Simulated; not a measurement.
Relaxed NbN (rock salt):

```
NbN
1.0
    0.00000     2.21059     2.21059
    2.21059     0.00000     2.21059
    2.21059     2.21059     0.00000
N Nb
1 1
Cartesian
  0.00000   0.00000   0.00000
  2.21059   2.21059   2.21059
```

In each cell atom 2 (Nb, nearest neighbour N at 2.211 Å; its periodic images, 3.1 Å or more away, move with it) moves by s·(0.707, 0.707, 0.000) (along Cartesian [110]), the rest being held.

These are PBE (plane waves to 420 eV, PAW, scalar-relativistic) values and carry that method's errors. k mesh 15×15×15 (Γ-centred), Fermi-Dirac smearing 0.05 eV. Energies are smeared free energies. With partly filled bands, energies and forces of such displacements shift with the k mesh and the smearing. NbN is run without spin polarisation. NbN was relaxed with its symmetry unable to fall. The PAW data are the program's earlier set. This is a high-temperature form of NbN. The zero of ΔE is the undisplaced structure.

Successive frames, forces in eV/Å:

| frame | ΔE (meV/cell) | F on N1 | F on Nb2 |
|---|---|---|---|
| s = 0.528 Å | 1244 | (3.531, 3.531, 0.000) | (-3.531, -3.531, 0.000) |
| s = 0.396 Å | 663 | (2.610, 2.610, 0.000) | (-2.610, -2.610, 0.000) |
| s = 0.264 Å | 272 | (1.599, 1.599, 0.000) | (-1.599, -1.599, 0.000) |

Problem. What are the energy and the forces in the next frame, s = 0.132 Å?

Solution. ΔE (meV/cell) = 60.

```csv
atom,Fx,Fy,Fz
N1,0.684,0.684,0.000
Nb2,-0.684,-0.684,0.000
```

(For displaced atoms, the force is minus the slope of the energy, and its curvature is a force constant, which sets phonon frequencies.)
